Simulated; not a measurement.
AcAl3 in the BiF3-type structure

Computed with an electronic-structure code (plane waves, PAW, 600 eV cutoff): PBEsol, scalar-relativistic, no spin polarisation, 8×8×8 k-mesh, Gaussian smearing of 0.05 eV. The datasets are the program's generated set soft_2.

```cif
data_structure
_symmetry_space_group_name_H-M 'Fm-3m'
_symmetry_Int_Tables_number 225
_cell_length_a 7.1365
_cell_length_b 7.1365
_cell_length_c 7.1365
_cell_angle_alpha 90.000
_cell_angle_beta 90.000
_cell_angle_gamma 90.000
_cell_volume 363.46
loop_
_atom_site_label
_atom_site_type_symbol
_atom_site_symmetry_multiplicity
_atom_site_Wyckoff_symbol
_atom_site_fract_x
_atom_site_fract_y
_atom_site_fract_z
_atom_site_occupancy
Ac1 Ac 4 a 0.00000 0.00000 0.00000 1
Al1 Al 4 b 0.50000 0.00000 0.00000 1
Al2 Al 8 c 0.25000 0.75000 0.75000 1
```

The cell came from substitution into a structure type; no database entry of this phase was matched, which doesn't show that none exists.

Which orbitals carry the states at the Fermi level, and how many states are there?

Within 0.1 eV of it: Al 3p 44 %, Ac 6d 26 %, Ac 5f 13 % (shares among the projected shells; no valence p shell of Ac is among them). The density of states at the Fermi level is about 2.2 states/eV per cell, averaged over 0.3 eV.

Density of states (tetrahedra, averaged over 0.5 eV; states/eV per cell of 4 atoms; energy in eV from the Fermi level):

| E (eV) | DOS |
| --- | --- |
| -6.60 | 0.95 |
| -6.10 | 1.28 |
| -5.60 | 1.16 |
| -5.10 | 2.02 |
| -4.60 | 2.44 |
| -4.10 | 1.25 |
| -3.60 | 0.83 |
| -3.10 | 0.88 |
| -2.60 | 3.02 |
| -2.10 | 1.80 |
| -1.60 | 2.26 |
| -1.10 | 1.18 |
| -0.60 | 2.09 |
| -0.10 | 2.08 |
| 0.40 | 2.06 |
| 0.90 | 3.25 |
| 1.40 | 3.50 |
| 1.90 | 3.14 |
| 2.40 | 3.76 |
| 2.90 | 3.11 |
| 3.40 | 3.53 |
| 3.90 | 3.84 |

These numbers lack spin–orbit coupling.

Cost: the PBEsol single point behind this (4 atoms in its input) took 10 s of wall time on 4 threads (processor not recorded). The program was a development build.
